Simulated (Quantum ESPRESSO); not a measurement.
# Quadrupole interaction in Li6Br3N

```yaml
crystal:
  lattice:
    - [0.00000, 4.52231, 4.52231]
    - [4.52231, 0.00000, 4.52231]
    - [4.52231, 4.52231, 0.00000]
  atoms:
    - { symbol: Li, position: [0.71245, 0.71245, 0.28755] }
    - { symbol: Li, position: [0.28755, 0.28755, 0.71245] }
    - { symbol: Li, position: [0.28755, 0.71245, 0.71245] }
    - { symbol: Li, position: [0.71245, 0.28755, 0.28755] }
    - { symbol: Li, position: [0.71245, 0.28755, 0.71245] }
    - { symbol: Li, position: [0.28755, 0.71245, 0.28755] }
    - { symbol: Br, position: [0.25000, 0.25000, 0.25000] }
    - { symbol: Br, position: [0.75000, 0.75000, 0.75000] }
    - { symbol: Br, position: [0.00000, 0.00000, 0.00000] }
    - { symbol: N, position: [0.50000, 0.50000, 0.50000] }
```
The geometry is a computed Materials Project entry, not a measured one. It is Li6Br3N in Fm-3m; whether this form has been observed was not checked. Stability against distortions was not tested. Forces on the atoms reach 0.11 eV/Å at this level.

Computed: field gradients by the PAW reconstruction of the field gradient on a scalar-relativistic PBE ground state (a modified build of Quantum ESPRESSO, JTH datasets), 25 Ha, k-mesh 5×5×5 through Γ.

```json
[
 {"site": "Li (atoms 1, 2, 3, 4, 5, 6)", "site symmetry": "4mm", "Vzz (a.u.)": "-0.049", "η_Q": "0.00", "∣C_Q∣ (MHz)": "0.47 (⁷Li)"},
 {"site": "Br1 (atoms 7, 8)", "site symmetry": "-43m", "Vzz (a.u.)": "0", "η_Q": "–", "∣C_Q∣ (MHz)": "0 (⁷⁹Br)"},
 {"site": "Br2 (atom 9)", "site symmetry": "m-3m", "Vzz (a.u.)": "0", "η_Q": "–", "∣C_Q∣ (MHz)": "0 (⁷⁹Br)"},
 {"site": "N (atom 10)", "site symmetry": "m-3m", "Vzz (a.u.)": "0", "η_Q": "–", "∣C_Q∣ (MHz)": "0 (¹⁴N)"}
]
```

Quadrupole moments taken as inputs (sizes, barn, from the tables of PySCF and pymatgen): ⁷Li 0.0401, ⁷⁹Br 0.313, ¹⁴N 0.0204.

Convention: |Vzz| is the largest principal value, η_Q = (Vxx − Vyy)/Vzz, |C_Q| = |eQVzz/h|. Cores are frozen. Against all-electron runs on small test molecules, this scheme's |Vzz| missed by +6 % on Li. Static lattice: thermal averaging is not included.
